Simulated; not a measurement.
# GaSb under compression: one row to predict

The cell was reached from a generator's guess, though it ends in a space group that the part of the Crystallography Open Database at hand lists for this formula.

Method: DFT PBE, scalar-relativistic, plane waves, PAW. The final run on the 2-atom cell used 420 eV, a Γ-centred 12×12×12 mesh, 0.10 eV smearing and no spin polarisation.

```cif
data_structure
_symmetry_space_group_name_H-M 'F-43m'
_symmetry_Int_Tables_number 216
_cell_length_a 6.2158
_cell_length_b 6.2158
_cell_length_c 6.2158
_cell_angle_alpha 90.000
_cell_angle_beta 90.000
_cell_angle_gamma 90.000
_cell_volume 240.16
loop_
_atom_site_label
_atom_site_type_symbol
_atom_site_symmetry_multiplicity
_atom_site_Wyckoff_symbol
_atom_site_fract_x
_atom_site_fract_y
_atom_site_fract_z
_atom_site_occupancy
Ga1 Ga 4 a 0.00000 0.00000 0.00000 1
Sb1 Sb 4 d 0.25000 0.25000 0.75000 1
```

The cell was set to several volumes, with shape and atoms relaxed at each where symmetry leaves them free. Pressure is positive in compression, and energies count from the lowest row.

| row | V (Å³/atom) | P (GPa) | ΔE (meV/atom) | gap on mesh (eV) |
| --- | --- | --- | --- | --- |
| 1 | 26.418 | 7.67 | 75.7 | 0.58 |
| 2 | 27.318 | 5.21 | 39.7 | 0.37 |
| 3 | 28.219 | ? | ? | ? |
| 4 | 29.119 | 1.42 | 3.7 | 0.00 |
| 5 | 30.020 | -0.05 | 0.0 | 0.00 |
| 6 | 30.921 | -1.27 | 3.8 | 0.00 |
| 7 | 31.821 | -2.30 | 13.9 | 0.00 |
| 8 | 33.022 | -3.41 | 35.5 | 0.00 |

Problem. Find B = −V·ΔP/ΔV from rows 4 and 6 and from rows 1 and 2, and from the two its slope B′ and its value B0 at zero pressure.

Solution. Rows 4 and 6 give −(29.119 + 30.921)/2 × (-1.27 − (1.42))/(30.921 − 29.119) = 44.8 GPa at a mean pressure of 0.07 GPa. Rows 1 and 2 give −(26.418 + 27.318)/2 × (5.21 − (7.67))/(27.318 − 26.418) = 73.4 GPa at a mean pressure of 6.44 GPa. So B′ = (73.4 − 44.8)/(6.44 − (0.07)) = 4.49 and B0 = 44.8 − 4.49 × (0.07) = 44.5 GPa. A third-order Birch–Murnaghan fit to all the energies gives B0 = 44.7 GPa and B′ = 4.8.

Problem. Estimate the pressure and energy of row 3.

Solution. From row 5, V0 = 30.020 × (1 + (-0.05)/44.5) = 29.986 Å³/atom. Murnaghan's form P = (B0/B′)·[(V0/V)^B′ − 1] gives (44.5/4.49) × [(29.986/28.219)^4.49 − 1] = 3.11 GPa; the computed pressure is 3.14 GPa, so the estimate is off by -0.03 GPa. The work of compression from row 4, with the mean of the two pressures, gives ΔE = 3.7 + (3.11 + 1.42)/2 × (29.119 − 28.219)/160.2 × 1000 = 16.4 meV/atom (1 eV/Å³ = 160.2 GPa); the computed value is 16.4 meV/atom. Its gap on the mesh is 0.14 eV.

These runs have no spin–orbit coupling, which can matter for Sb. The zero gap may come from the functional, which often closes small gaps. All volumes keep the k mesh of the relaxed cell. A later test with randomly moved atoms came back to the same energy, though modes that don't fit the test's cell weren't probed.

Wall-clock times with 2 atoms in the input, where recorded: PBE single point (7 runs), 3.1 to 4.8 s each; PBE cell relaxation (2 runs), 6.6 to 19 s each. They ran on one thread of Intel Xeon 6975P-C (Granite Rapids). Launch command: `dft run input.yaml --threads 1 --pin off --max-ram 2560MiB --backend cpu --events-out ev --progress --plain --runs-dir out`. This isn't a like-for-like benchmark. The hosts were shared, and the program was a development build.
